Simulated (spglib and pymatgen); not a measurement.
```cif
data_F6K2Pd
_chemical_formula_sum 'K2 Pd1 F6'
_space_group_name_H-M_alt 'P-3m1'
_space_group_IT_number 164
_space_group_name_Hall '-P 3 2"'
_cell_length_a 5.69203
_cell_length_b 5.69203
_cell_length_c 4.60172
_cell_angle_alpha 90.000
_cell_angle_beta 90.000
_cell_angle_gamma 120.000
loop_
_atom_site_label
_atom_site_type_symbol
_atom_site_symmetry_multiplicity
_atom_site_Wyckoff_symbol
_atom_site_fract_x
_atom_site_fract_y
_atom_site_fract_z
_atom_site_occupancy
K1 K 2 d 0.66667 0.33333 0.28308 1
Pd1 Pd 1 a 0.00000 0.00000 0.00000 1
F1 F 6 i 0.16358 0.32716 0.22729 1
```

Q: Which lines does a powder of this crystal give with Cu Kα radiation (λ = 1.54184 Å)?

A: Simulated powder pattern, Cu Kα, λ = 1.54184 Å (kinematic, ideal powder, no thermal factors, no anomalous dispersion; the 30 strongest lines at most, above 1 %, up to 2θ = 90°):

```tsv
2θ (°)	d (Å)	I/Imax (%)	hkl
17.99	4.929	66	(1 0 -1 0)
19.29	4.602	27	(0001)
26.50	3.364	100	(1 0 -1 1)+(0 1 -1 1)
31.43	2.846	45	(1 1 -2 0)
37.14	2.420	19	(1 1 -2 1)
39.15	2.301	2.0	(0002)
41.57	2.173	71	(0 2 -2 1)+(2 0 -2 1)
43.40	2.085	27	(0 1 -1 2)+(1 0 -1 2)
48.88	1.863	7.8	(2 1 -3 0)
51.04	1.789	5.2	(1 1 -2 2)
53.03	1.727	26	(2 1 -3 1)+(1 2 -3 1)
54.56	1.682	30	(2 0 -2 2)+(0 2 -2 2)
55.96	1.643	8.1	(3 0 -3 0)
59.76	1.547	4.6	(0 3 -3 1)+(3 0 -3 1)
63.52	1.465	3.4	(0 1 -1 3)+(1 0 -1 3)
64.34	1.448	17	(1 2 -3 2)+(2 1 -3 2)
65.61	1.423	17	(2 2 -4 0)
68.65	1.367	3.1	(3 1 -4 0)
69.09	1.359	4.3	(2 2 -4 1)
69.63	1.350	9.9	(1 1 -2 3)
72.06	1.311	10	(1 3 -4 1)+(3 1 -4 1)
72.59	1.302	8.7	(2 0 -2 3)+(0 2 -2 3)
80.72	1.190	7.5	(4 0 -4 1)+(0 4 -4 1)
81.23	1.184	3.6	(1 2 -3 3)+(2 1 -3 3)
81.98	1.175	7.9	(3 1 -4 2)+(1 3 -4 2)
84.15	1.150	1.9	(0004)
85.95	1.131	1.9	(3 2 -5 0)
86.87	1.121	5.4	(3 0 -3 3)+(0 3 -3 3)
86.96	1.120	2.7	(1 0 -1 4)+(0 1 -1 4)
89.17	1.098	6.2	(3 2 -5 1)+(2 3 -5 1)
```

Coordinates from mp-7979 of the Materials Project (computed, not measured). Worked out with spglib and pymatgen to 0.01 Å.
